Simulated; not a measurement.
AgSbTe2:
```
CELL_PARAMETERS angstrom
      2.17709     1.25695     6.97910
     -2.17709     1.25695     6.97910
      0.00000    -2.51389     6.97910
ATOMIC_POSITIONS crystal
  Ag 0.50000 0.50000 0.50000
  Sb 0.00000 0.00000 0.00000
  Te 0.24576 0.24576 0.24576
  Te 0.75424 0.75424 0.75424
```

Relaxed with PBE. Special points in fractions of this cell's reciprocal vectors: Γ (0.000, 0.000, 0.000); T (0.500, 0.500, 0.500); H2 (0.812, 0.188, 0.500); H0 (0.500, -0.188, 0.188); L (0.500, 0.000, 0.000); S0 (0.344, -0.344, 0.000); S2 (0.656, 0.000, 0.344); F (0.500, 0.000, 0.500).

**Question.** List the band energies nearest the Fermi level at these points for DFT-PBE with PAW potentials.

**Answer.** In eV from the Fermi level; about four levels below and three above (degenerate sets whole), none deeper than 8.9 eV; points with the same levels are listed once.

```csv
k,below,above
Γ,-1.83 -1.83 -1.71 -0.56 -0.56,0.89 0.92 0.92
T,-1.51 -1.51 -1.18 -1.18 -0.35,0.25 1.54 1.54
H2,-3.30 -2.24 -2.11 -0.72,0.35 2.55 2.96
L,-2.53 -2.03 -1.55 -0.27,2.78 3.32 3.99
S0,-3.12 -2.58 -1.91 -0.82,1.13 1.67 3.14
F,-3.31 -3.08 -0.49 -0.42,0.99 1.22 1.49
```

Space group R-3m. The workflow started from a Materials Project entry (that database holds measured and hypothetical structures alike); the Crystallography Open Database files this formula in space group No. 166, but the cells were not matched. Its standing as an ambient phase is unchecked. The cell was relaxed with PBE under the symmetry of its start; whether a distortion lowers the energy is not shown. No spin polarisation was allowed. Scalar-relativistic: spin–orbit coupling is off unless named, which matters more the heavier the elements.

Potentials: the later of the program's two PAW sets.
